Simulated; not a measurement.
LiH, in the lowest among the structures calculated here: Fm-3m (No. 225), cF8, rock salt type; a = 3.980 Å, b = 3.980 Å, c = 3.980 Å, α = 90.00°, β = 90.00°, γ = 90.00°; H 4a (0.000, 0.000, 0.000); Li 4b (0.500, 0.500, 0.500). Computed with PBEsol (plane waves to 420 eV, PAW, scalar-relativistic). Element references, the lowest calculated here: Li (Fm-3m, not the ambient form), H (Pa-3, a generated molecular cell); gases are represented by their molecular solids.

Total energies (eV/atom, σ → 0; comparable only within this code, potentials and settings):

```csv
phase,E (eV/atom)
LiH (Fm-3m),-109.752
Li (Fm-3m),-203.001
H (Pa-3),-15.618
```

Task: What is the formation energy of this Fm-3m form of LiH from the elements?

Result: E_f = -109.752 − [1 × (-203.001) + 1 × (-15.618)] / 2 = -0.44 eV/atom (-0.9 eV per formula unit).

Static energies, no anion corrections, no zero-point energy. Values are rounded to 0.01 eV/atom. The compounds carry no spin polarisation.
